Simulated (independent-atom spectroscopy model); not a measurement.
## AcClO: X-ray fluorescence

Material: AcClO, density 7.232 g/cm³ (from a cell in the Crystallography Open Database). Simulated primary fluorescence of a thick homogeneous sample (Sherman equation, xraylib cascade cross sections); no secondary enhancement or detector response. Only a fixed set of main lines is modelled (Kα, Kβ; from Sc Lℓ, Lη, Lα, Lβ1-4,6,15, Lγ1-3; from Gd Mα and Mβ, which are rough), and Siegbahn partners within 80 eV are merged at their weighted mean. Lines under 1 keV or 0.3 % are left out.

Conditions: 20.216 keV photons, incidence 60°, take-off 40° from the surface.

| energy (keV) | assignment | relative intensity | depth (μm) |
| --- | --- | --- | --- |
| 2.911 | Ac Mα1,2 | 3.1 | 1.0 |
| 3.054 | Ac Mβ | 2.2 | 1.1 |
| 10.871 | Ac Lℓ | 5.2 | 5.0 |
| 12.500 | Ac Lα2 | 11.2 | 6.2 |
| 12.651 | Ac Lα1 | 100.0 | 6.3 |
| 14.082 | Ac Lη | 2.1 | 7.2 |
| 14.601 | Ac Lβ6 | 2.0 | 7.5 |
| 15.191 | Ac Lβ4 | 6.4 | 7.9 |
| 15.226 | Ac Lβ2,15 | 28.6 | 7.9 |
| 15.711 | Ac Lβ1 | 85.6 | 8.2 |
| 15.931 | Ac Lβ3 | 4.1 | 5.4 |
| 18.405 | Ac Lγ1 | 15.6 | 6.8 |
| 18.734 | Ac Lγ2 | 1.5 | 6.9 |
| 18.922 | Ac Lγ3 | 1.6 | 7.0 |

The depth is the 1/e sampling depth of each line in this geometry.

No peak is listed for Cl, O: its lines are not excited, lie outside the range or fall under the cut.
